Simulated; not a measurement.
An input for a plane-wave PAW code:

```yaml
crystal:
  lattice:
    - [4.0830806048, 0.0, 0.0]
    - [0.0, 4.0830806048, 0.0]
    - [0.0, 0.0, 4.0830806048]
  atoms:
    - { symbol: Pa, position: [0.0, 0.0, 0.0], spin: 0.05 }
    - { symbol: Si, position: [0.0, 0.5, 0.5] }
    - { symbol: Si, position: [0.5, 0.5, 0.0] }
    - { symbol: Si, position: [0.5, 0.0, 0.5] }
basis:
  ecutwfc: 420
  ecutrho_ratio: 4
kpoints:
  mp_grid: { grid: [8, 8, 8] }
hamiltonian:
  xc: pbesol
scf:
  occupations: { method: gaussian, width: 0.05 }
  lower_state_search: "off"
output:
  forces: true
  stress: true
  eigenvalues: true
  populations: true
magnetization:
  spin_polarized: true
checkpoint:
  read: start.run
```

Launched as:
```sh
dft run input.yaml --threads 4 --pin off --max-ram 8192MiB --backend cpu --events-out ev --progress --plain --runs-dir out
```

The folder start.run holds the converged state of an earlier run on the same cell; the run starts from that state's density and uses only the symmetry operations that the state has.

This is a trial structure made by placing the elements on a prototype's sites, so it needn't be the stable form.

Question: What will the run give?

Answer: Pressure -0.8 GPa, gap on the mesh zero (metallic), no spin moment left (PBEsol, scalar-relativistic).

Output, machine lines left out:

```
band count auto-derived: 22 (N_el = 25.0; filled up to band 13; 17 by the electrons, moments and atoms)
Pseudopotentials: kind: paw
Pseudopotential: Pa, paw, valence charge 13, recommended cutoff 420 eV (normal), Pa.paw
Pseudopotential: Si, paw, valence charge 4, recommended cutoff 420 eV (normal), Si.paw
Crystal: 4 atoms, lattice volume = 68.071 Å³
Basis set: ecut = 420 eV, 1357 PW (Γ), exchange–correlation on 60×60×60 points (8 copies of the dense FFT grid, shifted against one another)
Bands: 22, of which v1, the nominal top of the filled ones, is band 13 counted from 1 (12 counted from 0)
Symmetry: 48 space group operations
Space group: Pm-3m (ITA 221), of the structure as read, at distance tolerance 4.1e-5 Å
Magnetic group: BNS 221.92 (UNI 1594), of the structure as read, at distance tolerance 4.1e-5 Å
k-points: 35 of 512
Initial density: read from a saved state, or passed on in memory by an earlier SCF of this step, an earlier step, the calling program or the single point that the run made first
Starting moments: Σ|m| = 0.05 μB on 1 of 4 sites; this step starts from the density that it was given
Initial wavefunctions: pseudopotential atomic-orbital guess
Functional: x = pbesol(κ = 0.804, μ = 0.12346), c = pbesol(β = 0.046)
iter 1 solved again at ethr=8.79e-6 eV; its pass at ethr=3.10e-3 eV (dr2=2.20e-3 eV) is discarded
```

SCF trace (energy estimate counted from the last row):
| iteration | ΔE (eV) | density residual (eV) |
| --- | --- | --- |
| 1 | -8.0e-04 | 2.18e-3 |
| 2 | -4.1e-04 | 1.08e-3 |
| 3 | -2.0e-06 | 2.02e-5 |
| 4 | 0.000 | 6.14e-7 |
| 5 | -1.0e-06 | 7.70e-7 |
| 6 | 0.000 | 4.15e-9 |

```
SCF 1 converged in 6 iterations: F = -15333.391479 eV  dr2 = 4.15e-9
SCF converged after 6 iterations
Magnetization:  0.0000 μB (12.5000 up, 12.5000 down)
Absolute magnetization: 0.0000 μB (∫|ρ↑−ρ↓|, with the PAW one-centre terms)
Per-site moments (μB) at R_I (Å): [(0.00000, 1.19096), (0.00000, 1.19096), (0.00000, 1.19096), (0.00000, 1.19096)]
Free energy (F): -15333.391479 eV
E sigma→0 (E₀):  -15333.390562 eV
Entropy (-TS):   -0.001836 eV (-0.459 meV/atom)
Fermi energy:    13.828357 eV
--- Per-component energies (eV) ---
  E_band       = 81.302474
  E_kinetic    = 375.852866
  E_local      = -460.383276  (includes V_loc(G=0)·N_el)
  E_nonlocal   = 270.350776
  E_hartree    = 165.596611
  E_xc         = -402.692167
  E_vxc        = -325.209126  (∫ρ·V_xc dr)
  E_paw        = -13777.606627  (= ΣΔE_a)
  E_vpaw       = -110.503624  (= ΣTr[D̂ρ^β])
  E_aug_tail   = 0.000022  (compensation charges beyond the density's cutoff)
  E_ewald      = -1504.760293
  E_core_change = 0.252444  (= ΣΔE_core)
  E_smearing   = -0.001836  (= −TS)
--- Forces (eV/Å), atoms counted from 1 ---
  atom   1  Pa     0.00000000     0.00000000     0.00000000
  atom   2  Si     0.00000000     0.00000000     0.00000000
  atom   3  Si     0.00000000     0.00000000     0.00000000
  atom   4  Si     0.00000000     0.00000000     0.00000000
--- Stress (GPa, compression-positive) ---
       -0.797529       0.000000       0.000000
        0.000000      -0.797529       0.000000
        0.000000       0.000000      -0.797529
  P = ⅓ Tr σ = -0.7975 GPa (-7.975 kbar)
--- Band table (eV; the first three rows and the last of 70) ---
  k-point 0 ↑: bands = ["-27.4736", "-4.2256", "-4.2256", "-4.2256", "1.8785", "8.0458", "8.0458", "10.8920", "10.8920", "10.8920", "13.4106", "13.4106", "13.4106", "14.9162", "14.9162", "14.9162", "15.4192", "15.4554", "16.2130", "16.2130", "16.2130", "17.2143"]
  k-point 1 ↑: bands = ["-27.4715", "-4.3423", "-4.2151", "-4.2151", "2.1153", "7.8021", "8.1660", "10.7614", "10.7614", "10.9115", "12.9984", "13.1596", "13.1596", "14.9309", "15.1536", "15.1536", "15.4526", "15.7635", "16.3790", "16.3790", "16.4551", "16.9450"]
  k-point 2 ↑: bands = ["-27.4665", "-4.6016", "-4.1894", "-4.1894", "2.7461", "6.9880", "8.5220", "10.4161", "10.4161", "11.4777", "12.0524", "12.9445", "12.9445", "14.9604", "15.3724", "15.3724", "15.5469", "15.7875", "16.6963", "16.7018", "16.7018", "17.2954"]
  k-point 34 ↓: bands = ["-27.4330", "-4.6169", "-4.6169", "-4.6169", "5.7796", "5.7796", "5.7796", "7.6004", "11.6796", "11.6796", "11.6796", "14.9656", "14.9656", "14.9656", "15.3935", "15.3935", "15.3935", "15.8665", "16.3073", "18.2266", "18.2266", "20.2627"]
--- Löwdin populations: 4 sites ---
  site symbol       q [e]    m [muB]
     0     Pa     13.9028     0.0000
     1     Si      3.6395     0.0000
     2     Si      3.6395     0.0000
     3     Si      3.6395     0.0000
```

Total energies depend on the potentials used, so only differences within one code and one set of settings carry meaning.

Scalar-relativistic only: spin–orbit splittings of the heavy atoms' levels are missing. The starting moments died out; a magnetic state reached from other starts isn't excluded.

Run time: the PBEsol single point behind this (4 atoms in its input) took 3.8 s on 4 threads (processor not recorded). The program was a development build.
